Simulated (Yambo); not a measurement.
# Convergence of the G0W0 gap of CdBr$_{2}$ monolayer

G0W0@PBEsol for a free-standing CdBr$_{2}$ monolayer (symmetry P-3m1, slab cell 16.1 Å high) in Yambo. Reference settings: 6×6×1 Γ-centred k mesh, bands 9 to 134 and a 5 Ry block in the screening, 134 bands in G with the Bruneval-Gonze terminator, plasmon pole fitted at 27.2 eV, slab-truncated Coulomb interaction, stochastic integration of W near q = 0. The PBEsol gap Γ → Γ on this mesh is 3.18 eV; G0W0 gaps are taken between the same points.

```json
[
 {"change from the reference": "reference settings", "G0W0 gap Γ → Γ (eV)": "5.72", "shift of the valence edge (eV)": "-1.13", "rough Yambo cost": "1"},
 {"change from the reference": "64 bands in W, 64 bands in G", "G0W0 gap Γ → Γ (eV)": "5.95", "shift of the valence edge (eV)": "-0.94", "rough Yambo cost": "within a factor of two"},
 {"change from the reference": "94 bands in W, 94 bands in G", "G0W0 gap Γ → Γ (eV)": "5.81", "shift of the valence edge (eV)": "-1.06", "rough Yambo cost": "within a factor of two"},
 {"change from the reference": "64 bands in G", "G0W0 gap Γ → Γ (eV)": "5.73", "shift of the valence edge (eV)": "-0.99", "rough Yambo cost": "–"},
 {"change from the reference": "94 bands in G", "G0W0 gap Γ → Γ (eV)": "5.73", "shift of the valence edge (eV)": "-1.09", "rough Yambo cost": "–"},
 {"change from the reference": "74 bands in W", "G0W0 gap Γ → Γ (eV)": "5.87", "shift of the valence edge (eV)": "-1.08", "rough Yambo cost": "within a factor of two"},
 {"change from the reference": "no stochastic integration of W", "G0W0 gap Γ → Γ (eV)": "6.42", "shift of the valence edge (eV)": "-1.50", "rough Yambo cost": "–"},
 {"change from the reference": "pole fitted at 40 eV", "G0W0 gap Γ → Γ (eV)": "5.73", "shift of the valence edge (eV)": "-1.15", "rough Yambo cost": "–"},
 {"change from the reference": "3×3×1 mesh", "G0W0 gap Γ → Γ (eV)": "5.66", "shift of the valence edge (eV)": "-1.00", "rough Yambo cost": "about 1/5"},
 {"change from the reference": "64 bands in G, no terminator", "G0W0 gap Γ → Γ (eV)": "5.66", "shift of the valence edge (eV)": "-0.44", "rough Yambo cost": "–"},
 {"change from the reference": "94 bands in G, no terminator", "G0W0 gap Γ → Γ (eV)": "5.69", "shift of the valence edge (eV)": "-0.72", "rough Yambo cost": "–"},
 {"change from the reference": "no terminator", "G0W0 gap Γ → Γ (eV)": "5.69", "shift of the valence edge (eV)": "-0.87", "rough Yambo cost": "–"}
]
```

The reference isn't shown to be the converged limit. Costs are rough (shared machines), scaled to the same edge states, and given only for runs that recompute the screening. Without the stochastic integration, the mesh misses the sharp change of W near q = 0 in a layer: the 0.70 eV of that row are a sampling artefact.

Spin-orbit coupling is included.

Geometry relaxed with PBEsol; primitive cell a = b = 3.9701 Å, c = 16.1000 Å, α = β = 90.00°, γ = 120.00°.

This is a model layer cut from the bulk structure; whether it is stable on its own was not checked.

A shift is the quasiparticle energy of the state minus its PBEsol energy.
